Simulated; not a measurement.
N in space group P6_3/mmc (No. 194; N on 4f) under volume change, plane-wave PAW PBEsol, shape and atoms relaxed at each volume.

| V (Å³/atom) | E − E(relaxed) (meV/atom) | P (GPa) | gap on the k-mesh (eV) |
|---|---|---|---|
| 29.024 | 0.8 | 0.07 | 7.34 |
| 29.980 | 0.4 | 0.06 | 7.39 |
| 30.937 | 0.1 | 0.02 | 7.43 |
| 31.894 | 0.0 | 0.01 | 7.48 |
| 32.851 | -0.1 | 0.00 | 7.53 |
| 33.808 | -0.1 | -0.01 | 7.56 |
| 34.764 | 0.0 | -0.01 | 7.60 |

Problem. What does a third-order Birch–Murnaghan fit give for V₀, B₀ and B′?

Solution. V₀ = 33.11 Å³/atom, B₀ = 0.3 GPa, B′ = 9.6.

Problem. How does the gap respond to pressure near equilibrium?

Solution. dE_g/d ln V ≈ 1.4 eV, so dE_g/dP = −(dE_g/d ln V)/B₀ ≈ -4600 meV/GPa (for the gap sampled on this mesh).

The workflow started from a Materials Project entry (that database holds measured and hypothetical structures alike); the Crystallography Open Database copy checked does not list it. It is not the usual solid phase (space group No. 205). The cell was relaxed with PBEsol under the symmetry of its start; whether a distortion lowers the energy is not shown. The substance is a gas or liquid at ambient conditions. A crystal of weakly bound molecules computed without a dispersion correction: the cell and the soft elastic constants depend strongly on that.

Potentials: the later of the program's two PAW sets.
